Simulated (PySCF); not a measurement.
## Data sheet of H2Sn (SMILES [SnH2])

**Molecular properties.** Dipole moment: 0.82 D (PBE/def2-TZVPD, PySCF) [1]. Dipole moment: 0.76 D (r2SCAN/def2-TZVPD, PySCF) [1]. Highest occupied level: -5.69 eV (PBE/def2-TZVPD, PySCF) [1]. Highest occupied level: -5.92 eV (r2SCAN/def2-TZVPD, PySCF) [1]. Mean static polarisability: 50.6 bohr³ (PBE/def2-TZVPD, PySCF) [1]. Mean static polarisability: 49.2 bohr³ (r2SCAN/def2-TZVPD, PySCF) [1]. Orbital gap: 1.91 eV (PBE/def2-TZVPD, PySCF) [1]. Orbital gap: 2.32 eV (r2SCAN/def2-TZVPD, PySCF) [1].

[1] gas phase, geometry B3LYP-D3(BJ)/def2-TZVPD.

Each value carries the errors of the level beside it; levels differ from row to row.
